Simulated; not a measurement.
With PBEsol in a plane-wave PAW code, LaB$_{2}$ in the MoSi2 or CaC2 type structure (I4/mmm) relaxes to a = 3.975 Å, c = 6.897 Å. Its formation energy from the elements is 539 meV/atom, with no fitted shifts.

Electronic character: metallic (no gap). Gap from PBEsol with spin–orbit coupling: none (metallic).

The bulk modulus is 67.5 GPa. The highest mode at Γ lies at 1070 cm⁻¹.

The start of the workflow was typed in or built on a structure type; neither database checked (COD, Materials Project) lists it. Whether it is the stable phase at ambient conditions was not checked. Symmetry was held in the PBEsol relaxation; whether a distortion lowers the energy is not shown. Its formation energy is positive at this level, so the cell may be metastable or incomplete. As this level gives no gap, phonon frequencies hold no LO–TO term and depend on the k-mesh and smearing (Fermi–Dirac, 0.1 eV here). The references are the lowest solids computed at this level, not always the standard phases. Scalar-relativistic: spin–orbit coupling is off unless named, which matters more the heavier the elements.

Potentials: the earlier of the program's two PAW sets. The files were generated under PBE; for other functionals the program regenerates the frozen cores, and for LDA and PBEsol the local potential too.
